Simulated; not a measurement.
YN (rock salt, Fm-3m) at seven volumes, HSE06 (plane waves, PAW), scaled uniformly. One row is withheld.

```tsv
V (Å³/atom)	P (GPa)
13.236	19.79
13.672	12.14
14.108	?
14.545	0.00
14.981	-4.79
15.417	-8.88
15.854	-12.39
```

Fit the shown pressures and predict the withheld one.

P = (3/2)B₀(x^(7/2) − x^(5/2))[1 + (3/4)(B′ − 4)(x − 1)] with x = (V₀/V)^(2/3). Least squares on the six rows gives V₀ = 14.545 Å³/atom, B₀ = 172 GPa, B′ = 4.19. At V = 14.108, x = 1.0205 and P = 5.59 GPa. The run itself gave 5.59 GPa.

Symmetry was held in the HSE06 relaxation. The run is not spin-polarised.

Potentials: the later of the program's two PAW sets.
